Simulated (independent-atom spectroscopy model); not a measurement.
Angle-resolved photoemission from 0.32 nm Al on SiO₂

Calculated: angle-resolved photoelectron peak ratio of a uniform film on a substrate, with effective attenuation lengths from TPP-2M inelastic mean free paths (nominal band gaps) corrected for elastic scattering by the single-scattering albedo, Dirac-Hartree-Slater cross sections, magic-angle geometry in the dipole approximation. Angles are from the surface normal. Film Al (2.66 g/cm³) on SiO₂ (2.2 g/cm³), photon energy 1486.7 eV, peaks Al 2s (film) and O 1s (substrate).

Attenuation lengths: 2.78 nm for the film peak in the film, 2.04 nm for the substrate peak in the film and 2.59 nm in the substrate.

The ratio is R = R∞·[1 − exp(−d/(L_f cos θ))]/exp(−d/(L_s cos θ)), with L_f and L_s the first two lengths and R∞ = 0.3736 the ratio of the bulk signals, which holds the third.

```csv
emission angle (°),film/substrate ratio
0,0.0476
10,0.0484
20,0.0510
30,0.0558
40,0.0641
45,0.0702
50,0.0783
55,0.0894
```
